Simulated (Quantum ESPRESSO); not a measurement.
ScHO2: field gradients at the nuclei

```
CELL_PARAMETERS angstrom
      1.61659     0.93334     4.53092
     -1.61659     0.93334     4.53092
      0.00000    -1.86668     4.53092
ATOMIC_POSITIONS crystal
  Sc 0.00000 0.00000 0.00000
  H  0.50000 0.50000 0.50000
  O  0.58970 0.58970 0.58970
  O  0.41030 0.41030 0.41030
```
The cell comes from the Materials Project (a computed structure). It is ScHO2 in R-3m; whether this form has been observed was not checked. Stability against distortions was not tested. The run has no spin polarisation.

Principal values are ordered |Vxx| ≤ |Vyy| ≤ |Vzz|, η = (Vxx − Vyy)/Vzz, and C_Q = eQVzz/h is given by its size. Cores are frozen. Against all-electron runs on small test molecules, this scheme's |Vzz| missed by −11 % on Sc, −3 to +1 % on H, −2 to +6 % on O.

Quadrupole moments taken as inputs (sizes, barn, from the tables of PySCF and pymatgen): ⁴⁵Sc 0.22, ²H 0.00286, ¹⁷O 0.0256.

Problem. What do the calculations give at each independent site (field gradients by a PBE PAW density (pw.x of a modified build of Quantum ESPRESSO, JTH datasets) with the all-electron reconstruction of Petrilli and co-workers, 30 Ha, k-mesh 8×8×8 through Γ)?

Solution. 
```json
[
 {"site": "Sc (atom 1)", "site symmetry": "-3m", "Vzz (10²¹ V/m²)": "3.54", "η_Q": "0.00", "∣C_Q∣ (MHz)": "18.9 (⁴⁵Sc)"},
 {"site": "H (atom 2)", "site symmetry": "-3m", "Vzz (10²¹ V/m²)": "0.35", "η_Q": "0.00", "∣C_Q∣ (MHz)": "0.024 (²H)"},
 {"site": "O (atoms 3, 4)", "site symmetry": "3m", "Vzz (10²¹ V/m²)": "3.90", "η_Q": "0.00", "∣C_Q∣ (MHz)": "2.41 (¹⁷O)"}
]
```
